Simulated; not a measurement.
Crystals of one structure type (fcc (Cu type)), relaxed and computed with PBE (plane waves, PAW).

```json
[
 {"crystal": "Al", "a (Å)": "4.040", "B₀ by P(V) fit (GPa)": "77.8", "Θ_D (K)": "454", "K_Hill (GPa)": "78.0", "spin order and moments (μB)": "not spin-polarised", "G_Hill (GPa)": "32.7"},
 {"crystal": "Ni", "a (Å)": "3.519", "B₀ by P(V) fit (GPa)": "200", "Θ_D (K)": "490", "K_Hill (GPa)": "199", "spin order and moments (μB)": "ferromagnetic; net 0.64 per atom; largest site about 0.7", "G_Hill (GPa)": "95.6"},
 {"crystal": "Cu", "a (Å)": "3.629", "B₀ by P(V) fit (GPa)": "141", "Θ_D (K)": "352", "K_Hill (GPa)": "142", "spin order and moments (μB)": "not spin-polarised", "G_Hill (GPa)": "51.2"},
 {"crystal": "Sr", "a (Å)": "6.027", "B₀ by P(V) fit (GPa)": "11.6", "Θ_D (K)": "133", "K_Hill (GPa)": "12.0", "spin order and moments (μB)": "not spin-polarised", "G_Hill (GPa)": "6.2"},
 {"crystal": "Ag", "a (Å)": "4.148", "B₀ by P(V) fit (GPa)": "90.1", "Θ_D (K)": "216", "K_Hill (GPa)": "91.1", "spin order and moments (μB)": "not spin-polarised", "G_Hill (GPa)": "28.6"},
 {"crystal": "Ir", "a (Å)": "3.871", "B₀ by P(V) fit (GPa)": "347", "Θ_D (K)": "429", "K_Hill (GPa)": "348", "spin order and moments (μB)": "not spin-polarised", "G_Hill (GPa)": "221"},
 {"crystal": "Pt", "a (Å)": "3.970", "B₀ by P(V) fit (GPa)": "248", "Θ_D (K)": "231", "K_Hill (GPa)": "248", "spin order and moments (μB)": "not spin-polarised", "G_Hill (GPa)": "60.9"},
 {"crystal": "Pb", "a (Å)": "___", "B₀ by P(V) fit (GPa)": "___", "Θ_D (K)": "___", "K_Hill (GPa)": "___", "spin order and moments (μB)": "not spin-polarised", "G_Hill (GPa)": "___"}
]
```

Task: Complete the blanks.

Result: 
- Pb, a (Å): 5.041
- Pb, B₀ by P(V) fit (GPa): 39.6
- Pb, Θ_D (K): 106
- Pb, K_Hill (GPa): 39.4
- Pb, G_Hill (GPa): 10.8

Spin orders computed, not proven ground states: Ni, fcc (Cu type) ferromagnetic. All cells were relaxed under the symmetry of their starts (and spin orders); stability against distortions was not tested throughout. Rows with no word on spin ran without spin polarisation. Spin–orbit coupling is left out wherever it is not named.

Potentials: the later of the program's two PAW sets.
